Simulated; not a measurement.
**SrCdSiS4: a ladder of calculations**

Cell of run 1: a structure deposited in the COD, taken as it stands.

```cif
data_SrCdSiS4
_symmetry_space_group_name_H-M 'Ama2'
_symmetry_Int_Tables_number 40
_cell_length_a 10.2821
_cell_length_b 10.1551
_cell_length_c 6.3699
_cell_angle_alpha 90.000
_cell_angle_beta 90.000
_cell_angle_gamma 90.000
loop_
_atom_site_label
_atom_site_type_symbol
_atom_site_symmetry_multiplicity
_atom_site_Wyckoff_symbol
_atom_site_fract_x
_atom_site_fract_y
_atom_site_fract_z
Sr Sr 4 a 0.0000 0.0000 0.0000
Cd Cd 4 b 0.7500 0.8309 0.4430
Si Si 4 b 0.7500 0.2178 0.4879
S7 S 8 c 0.4166 0.7754 0.6887
S11 S 4 b 0.7500 0.8972 0.8119
S13 S 4 b 0.7500 0.0662 0.2620
```

One atom of each set is listed; the run and its k-mesh use a cell of 14 atoms with edges of 10.28, 5.99, 5.99 Å.

Relaxed positions (PBE, cell held):

Sr (0.0000, 0.0000, 0.0018)
Cd (0.7500, 0.8326, 0.4414)
Si (0.7500, 0.2177, 0.4889)
S7 (0.4181, 0.7755, 0.6888)
S11 (0.7500, 0.8997, 0.8133)
S13 (0.7500, 0.0664, 0.2592)

All runs are DFT with the program (plane waves and PAW, scalar-relativistic unless spin–orbit coupling is named, Γ-centred meshes, Fermi–Dirac smearing where given) in this cell.

Run 1: PBE, atoms as given; 420 eV, 3×5×5 k-points, smearing 0.02 eV.
Run 2: PBE, atoms relaxed; 420 eV, 3×5×5 k-points, smearing 0.02 eV.
Run 3: r2SCAN, at the relaxed atoms; 500 eV, 3×5×5 k-points, smearing 0.02 eV.

| run | Cd V_zz (η) | S7 V_zz (η) | S11 V_zz (η) | S13 V_zz (η) |
| --- | --- | --- | --- | --- |
| 1 | -11.07 (0.14) | 9.11 (0.76) | 9.53 (0.94) | 9.77 (0.54) |
| 2 | ? | ? | ? | ? |
| 3 | -11.66 (0.08) | 9.47 (0.73) | 9.90 (0.88) | 9.95 (0.52) |

V_zz in 10²¹ V/m²; 4 of the 6 sets of like atoms are followed.

Question: Estimate the row of run 2.

Answer: Cd: -10.42 (0.07); S7: 9.33 (0.78); S11: 9.72 (0.96); S13: 10.06 (0.57). It lies nearest to run 1, from whose tensors on these sites it differs by 0.76 at most (largest principal value of the difference, on Cd). Taken one at a time, the functional (r2SCAN with its higher cutoff) moves the tensors on these sites by up to 1.25 (largest principal value of the change, on Cd), the positions of the atoms (as given or relaxed) by 0.76 (Cd).

Without spin–orbit coupling (the program notes it for Cd) the gradients can shift by some per cent, and by up to a factor of two, as the program warns. In run 1 the atoms aren't at the calculated equilibrium (largest force 0.32 eV/Å).

Time and hardware: 3 timed runs behind this (inputs of 14 atoms) took 66 s to 2.4 min of wall time each, on one thread of Arm Neoverse V2. Launch command: `dft run input.yaml --threads 1 --pin off --max-ram 3072MiB --backend cpu --events-out ev --progress --plain --runs-dir out`. The hosts were shared with other jobs. The program was a development build.
